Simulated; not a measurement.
## Scan of one atom of the cell for VN (rock salt)

Starting cell, VN (rock salt):

```xyz
2
Lattice="0.0000 2.0524 2.0524 2.0524 0.0000 2.0524 2.0524 2.0524 0.0000" Properties=species:S:1:pos:R:3 pbc="T T T"
N      0.0000     0.0000     0.0000
V      2.0524     2.0524     2.0524
```

In this cell atom 2 (V, nearest neighbour N at 2.052 Å; its periodic images, 2.9 Å or more away, move with it) is moved by s along Cartesian [111], unit vector (0.577, 0.577, 0.577); all other atoms and the cell stay fixed.

Calculation: r2SCAN (plane waves to 500 eV, PAW, scalar-relativistic). k mesh 16×16×16 (Γ-centred), Fermi-Dirac smearing 0.05 eV. Energies are smeared free energies. Stress and pressure are positive under compression. The magnetic moment jumps within the scan, so the points may not all belong to one state, and nothing is fitted. With partly filled bands, energies and forces of such displacements shift with the k mesh and the smearing. F∥ is the force on the atom along that direction. On this mesh the relaxed cell isn't quite at rest: it carries a pressure of -0.8 GPa (compression positive) at the zero of the scan. Relaxed VN ends ferromagnetic. The PAW data are the program's earlier set. VN was relaxed with its symmetry unable to fall. The magnetic order is the one the run started from; other orders were not tried. The zero of ΔE is the undisplaced structure.

| s (Å) | ΔE (meV/cell) | F∥ (eV/Å) | P (GPa) |
|---|---|---|---|
| -0.410 | 636 | 3.362 | 25.9 |
| -0.328 | 394 | 2.493 | 16.7 |
| -0.246 | 216 | 1.889 | 9.5 |
| -0.164 | 88 | 1.202 | 3.7 |
| -0.082 | 20 | 0.501 | 0.3 |
| 0.000 | 0 | 0.000 | -0.8 |
| 0.082 | 20 | -0.501 | 0.3 |
| 0.164 | 88 | -1.202 | 3.7 |
| 0.246 | 216 | -1.889 | 9.5 |
| 0.328 | 394 | -2.493 | 16.7 |
| 0.410 | 636 | -3.362 | 25.9 |

Summary:

```
Property                                     Value
------------------------------------  ------------
Energy at s = 0.410 Å                 636 meV/cell
Force along the line at s = -0.410 Å     3.36 eV/Å
```

The 11 points together took around 40 core-minutes (rough).

(A displaced cell: forces are minus the slopes of the energy, force constants its curvatures, and phonons follow from these.)
